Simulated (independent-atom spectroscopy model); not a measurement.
# X-ray reflectivity of C / Si / SrTiO₃

Calculated: specular X-ray reflectivity by Parratt recursion with Névot-Croce roughness and Henke factors; no beam divergence or background; θ is the grazing angle of incidence, not 2θ. Photon energy 8047.8 eV; layers from the top.

```tsv
layer	density (g/cm³)	thickness (nm)	roughness of its top (nm)
C	2.01	3.14	0.92
Si	2.01	3.07	0.72
SrTiO₃	5.12	substrate	0.76
```

(θ (°), log₁₀ R): (0.100, -0.01), (0.150, -0.01), (0.200, -0.02), (0.250, -0.04), (0.300, -0.15), (0.350, -1.29), (0.400, -2.14), (0.450, -2.57), (0.500, -2.59), (0.550, -2.57), (0.600, -2.60), (0.650, -2.68), (0.700, -2.80), (0.750, -2.95), (0.800, -3.15), (0.850, -3.38), (0.900, -3.65), (0.950, -3.98), (1.000, -4.36), (1.050, -4.77), (1.100, -4.99), (1.150, -4.94), (1.200, -4.83), (1.250, -4.77), (1.300, -4.78), (1.350, -4.83), (1.400, -4.92), (1.450, -5.05), (1.500, -5.22), (1.550, -5.43), (1.600, -5.66), (1.650, -5.93), (1.700, -6.22), (1.750, -6.48), (1.800, -6.66), (1.850, -6.73), (1.900, -6.76), (1.950, -6.79), (2.000, -6.84), (2.050, -6.93), (2.100, -7.04), (2.150, -7.19), (2.200, -7.36), (2.250, -7.55), (2.300, -7.75), (2.350, -7.97), (2.400, -8.18), (2.450, -8.37), (2.500, -8.54), (2.550, -8.68)

The reflectivity stays below one half from 0.35° on. Away from its ends the grid shows 2 minima deeper than 0.02 in log₁₀ R, and log₁₀ R is -8.7 at 2.55°.
